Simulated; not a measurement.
FeGe:
```xyz
12
Lattice="4.8983 0.0000 0.0000 -2.4491 4.2420 0.0000 0.0000 0.0000 7.9704" Properties=species:S:1:pos:R:3 pbc="T T T"
Fe     2.4491     0.0000     0.0000
Fe     1.2246     2.1210     0.0000
Fe    -1.2246     2.1210     0.0000
Ge     0.0000     0.0000     0.0000
Ge     0.0000     2.8280     1.9926
Ge     2.4491     1.4140     1.9926
Fe     2.4491     0.0000     3.9852
Fe     1.2246     2.1210     3.9852
Fe    -1.2246     2.1210     3.9852
Ge     0.0000     0.0000     3.9852
Ge     0.0000     2.8280     5.9778
Ge     2.4491     1.4140     5.9778
```
The run started spin-polarised and ended antiferromagnetic, with ferromagnetic Fe layers alternating along c in this doubled cell.

Relaxed with PBEsol. Special points in fractions of this cell's reciprocal vectors: Γ (0.000, 0.000, 0.000); M (0.500, 0.000, 0.000); K (0.333, 0.333, 0.000); A (0.000, 0.000, 0.500); L (0.500, 0.000, 0.500); H (0.333, 0.333, 0.500).

Q: List the band energies nearest the Fermi level at these points for PBEsol in a plane-wave PAW code.

A: In eV from the Fermi level; about four levels below and three above (degenerate sets whole), none deeper than 8.9 eV; points with the same levels are listed once.

```json
[
 {"k": "Γ ↑", "below": "-1.18 -1.18 -1.03 -1.03 -0.56", "above": "0.25 0.25 0.34"},
 {"k": "M ↑", "below": "-1.08 -1.03 -0.76 -0.28", "above": "0.08 0.23 0.41"},
 {"k": "K ↑", "below": "-0.64 -0.46 -0.46 -0.11", "above": "0.76 1.20 1.29"},
 {"k": "A ↑", "below": "-1.21 -1.18 -1.18 -0.09", "above": "0.21 0.21 0.34 0.34 0.34"},
 {"k": "L ↑", "below": "-0.73 -0.20 -0.16 -0.05", "above": "0.23 0.41 0.50"},
 {"k": "H ↑", "below": "-0.78 -0.78 -0.23 -0.23 -0.13", "above": "0.35 0.43 0.46 0.46"}
]
```

Space group P6/mmm. The workflow started from a Materials Project entry (that database holds measured and hypothetical structures alike); the Crystallography Open Database copy checked does not list it. COD files the formula under space group No. 198, so this cell is another polymorph or a model. Its standing as an ambient phase is unchecked. The PBEsol relaxation kept the symmetry of its start, as lowered by the spin order; its stability against distortions is not shown here. The final state is antiferromagnetic, chosen from 4 collinear starts compared on coarse meshes (ties went to the first, and starts can fall back to one state), not a proven ground state. The program gave a warning on the electronic state, which may not be the lowest. Point labels and valley counts follow the cell and symmetry of the run, lower than the named group. Scalar-relativistic: spin–orbit coupling is off unless named, which matters more the heavier the elements.

Potentials: the later of the program's two PAW sets.
